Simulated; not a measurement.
# Is this Hf₂NO stable against decomposition?

The calculation used an electronic-structure code, DFT PBE, scalar-relativistic, plane waves, PAW. Settings: cutoff 420 eV, Γ-centred meshes spaced at most about 0.3 Å⁻¹, and about 0.25 Å⁻¹ or finer for metals (2π included), Gaussian smearing. No spin polarisation.

Formation energies are uncorrected and refer to the elements' standard structures at the same level (N₂, O₂ as molecules).

All energies are static (0 K, no zero-point motion). Spin–orbit coupling, which can matter for Hf, is left out. In Hf2NO P4/mmm an odd number of electrons in the primitive cell allows no gap without spin; a larger cell or a magnetic state could open one. A magnetic state wasn't ruled out in cells without spin, among them Hf2NO P4/mmm.


The candidate was reached from: CaEuS2 type (P4/mmm).

```
Hf N O
1.0
     3.22448    0.00000    0.00000
     0.00000    3.22448    0.00000
     0.00000    0.00000    4.55504
Hf N O
2 1 1
Direct
  0.00000 0.00000 0.50000
  0.50000 0.50000 0.00000
  0.00000 0.00000 0.00000
  0.50000 0.50000 0.50000
```

The lowest competing mixture at this composition:

| phase | space group | source | share of atoms | ΔE_f (eV/atom) |
| --- | --- | --- | --- | --- |
| Hf3N2 | R-3m (No. 166) | Materials Project | 0.6250 | -1.407 |
| HfO2 | P2_1/c (No. 14) | COD | 0.3750 | -3.461 |

Q: What are the hull's energy here, the candidate's formation energy and its margin?

A: The hull lies at -2.177 eV/atom, the weighted sum of the last column. The candidate has -1.803 eV/atom, which is at least 0.37 eV/atom above it. The candidate matches no cell in the subsets of the Crystallography Open Database and the Materials Project at hand. The margin is far too high for a likely synthesis.
